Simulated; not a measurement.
## Sr3BiP: start and end of a relaxation

The guess for Sr3BiP is a distorted database cell: Sr3BiP type (Pm-3m) distorted into a subgroup (R3m, No. 160) (largest shift (Å) 0.30).

start.xyz

```xyz
5
Lattice="4.1946 2.4217 3.1559 -4.1946 2.4217 3.1559 0.0000 -4.8435 3.1559" Properties=species:S:1:pos:R:3 pbc="T T T"
Sr   -1.8314   -1.0574    3.1324
Sr    0.0000    2.1147    3.1324
Sr    1.8314   -1.0574    3.1324
Bi    0.0000    0.0000    9.3968
P     0.0000    0.0000    4.8757
```

The calculation used DFT PBE, scalar-relativistic, plane waves, PAW. Cutoff 420 eV, Gaussian smearing, Γ-centred meshes. Cell and atoms relax first on a coarse mesh and then on a finer one. In between, the cell is made exact in the group found at 0.06 Å. In metals the finer mesh still leaves noise of several meV/atom or more. The steps can't lower the symmetry of their start. No spin polarisation.

end.xyz

```xyz
5
Lattice="4.0741 2.3522 3.3489 -4.0741 2.3522 3.3489 0.0000 -4.7043 3.3489" Properties=species:S:1:pos:R:3 pbc="T T T"
Sr    2.0765    1.1988    6.6317
Sr    0.0000   -2.3977    6.6317
Sr   -2.0765    1.1988    6.6317
Bi    0.0000    0.0000    0.1782
P     0.0000    0.0000    5.0435
```

The symmetry stays R3m (No. 160). The volume per atom stays near 38.5 Å³. The shortest distance goes from 2.74 Å (Sr–P) to 2.88 Å (Sr–P). The energy falls by about 0.15 eV/atom (the start's value is from the coarse mesh).

* Volume per atom: 38.51 Å³
* Density: 4.34 g/cm³
* Energy over the elements: −0.94 eV/atom
* Gap on the 6×6×6 mesh of the 5-atom cell: 0.02 eV by band count, less than the smearing, so the run treats it as a metal

The zero of energy is the elements' standard structures at the same level; no fitted shifts are applied. The references include black phosphorus. It lies below the elements, which doesn't yet make it stable against other compounds or structures.

The last run used Gaussian smearing of 0.10 eV. These runs have no spin–orbit coupling, which can matter for Bi. The reference form of P is held partly by dispersion forces, which this level lacks. Symmetry constrained the relaxation, so the result can be a saddle point. In all, the 4 runs took 6.9 min on 1 thread of Arm Neoverse N1, with other jobs on the host.
